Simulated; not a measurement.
Problem. TiNi3 in space group P6_3/mmc (No. 194; Ni on 6h, Ti on 2c) is relaxed with r²SCAN (plane waves, PAW). What lattice parameters of the conventional cell result?

Solution. a = 5.055 Å, c = 4.123 Å.

Problem. Give the free coordinates with the occupied sites.

Solution. In one choice of origin and axes:

| atom | site | symmetry | x | y | z |
|---|---|---|---|---|---|
| Ni | 6h | mm2 | 0.3235 | 0.1617 | 0.2500 |
| Ti | 2c | -6m2 | 0.3333 | 0.6667 | 0.2500 |

The start of the workflow was typed in or built on a structure type; the Crystallography Open Database files this formula in space group No. 194, but the cells were not matched. Its standing as an ambient phase is unchecked. Symmetry was held in the r²SCAN relaxation; its stability against distortions is not shown here. The workflow began spin-polarised and lost its moments. Axis ratios of metals converge slowly with the k-mesh, so a and c are less sure than the volume.

Potentials: the earlier of the program's two PAW sets. The files were generated under PBE; for other functionals the program regenerates the frozen cores, and for LDA and PBEsol the local potential too.
